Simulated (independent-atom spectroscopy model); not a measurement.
**X-ray reflectivity of WO₃ / Si**

Simulated: specular X-ray reflectivity by Parratt recursion with Névot-Croce roughness and Henke factors; no beam divergence or background; θ is the grazing angle of incidence, not 2θ. Photon energy 6930.3 eV; layers from the top.

```tsv
layer	density (g/cm³)	thickness (nm)	roughness of its top (nm)
WO₃	7.15	45.8	0.21
Si	2.33	substrate	0.98
```

(θ (°), log₁₀ R): (0.070, -0.01), (0.090, -0.02), (0.110, -0.02), (0.130, -0.02), (0.150, -0.03), (0.170, -0.03), (0.190, -0.04), (0.210, -0.04), (0.230, -0.05), (0.250, -0.05), (0.270, -0.06), (0.290, -0.07), (0.310, -0.08), (0.330, -0.10), (0.350, -0.12), (0.370, -0.15), (0.390, -0.21), (0.410, -0.39), (0.430, -0.60), (0.450, -0.82), (0.470, -1.05), (0.490, -0.98), (0.510, -1.22), (0.530, -1.52), (0.550, -1.34), (0.570, -1.35), (0.590, -1.68), (0.610, -1.90), (0.630, -1.67), (0.650, -1.64), (0.670, -1.88), (0.690, -2.22), (0.710, -2.06), (0.730, -1.90), (0.750, -1.99), (0.770, -2.30), (0.790, -2.49), (0.810, -2.26), (0.830, -2.15), (0.850, -2.28)

The reflectivity stays below one half from 0.41° on. Away from its ends the grid shows 5 minima deeper than 0.02 in log₁₀ R, and log₁₀ R is -2.3 at 0.85°.
